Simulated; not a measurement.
One stationary structure of VN. These are PBEsol (plane waves to 420 eV, PAW, scalar-relativistic) values and carry that method's errors.

```cif
data_N2V2
_chemical_formula_sum 'V2 N2'
_space_group_name_H-M_alt 'P 1'
_space_group_IT_number 1
_cell_length_a 2.84976
_cell_length_b 2.84976
_cell_length_c 4.16114
_cell_angle_alpha 90.000
_cell_angle_beta 90.000
_cell_angle_gamma 90.000
loop_
_space_group_symop_operation_xyz
  'x, y, z'
loop_
_atom_site_label
_atom_site_type_symbol
_atom_site_fract_x
_atom_site_fract_y
_atom_site_fract_z
_atom_site_occupancy
V1 V 0.00000 0.50000 0.22152 1
V2 V 0.50000 0.00000 0.77848 1
N1 N 0.00000 0.50000 0.73350 1
N2 N 0.50000 0.00000 0.26650 1
```

Task: Determine the symmetry and give the standard cell with its independent sites.

Result: Space group P4/nmm, origin choice 1 (No. 129); a = b = 2.8498 Å, c = 4.1611 Å, α = β = γ = 90.00°

| atom | site | symmetry | x | y | z |
|---|---|---|---|---|---|
| V | 2c | 4mm | 0.0000 | 0.5000 | 0.2215 |
| N | 2c | 4mm | 0.5000 | 0.0000 | 0.2665 |

Task: Give the shortest distances between elements (the closest pairs, up to four, under 3.6 Å).

Result: N–V 2.02 Å; V–V 2.73 Å; N–N 2.80 Å.

- Volume per atom: 8.45 Å³
- Density: 6.38 g/cm³
- Band gap: zero (metallic)
- Density of states at the Fermi level: about 0.76 states/eV/atom (0.05 eV Fermi–Dirac broadening, 16×16×11 k-mesh)
- Magnetic moment: zero (the starting moments vanished)

No spin polarisation in the result: the starting moments vanished.

The run could not lose the symmetry of its start.

The first start was generated by placing the elements on the sites of a structure type. Materials Project lists a structure of VN in the same space group, P4/nmm (No. 129); the sites were not compared with it, nor with measured phases. Known forms of VN include space group No. 225.
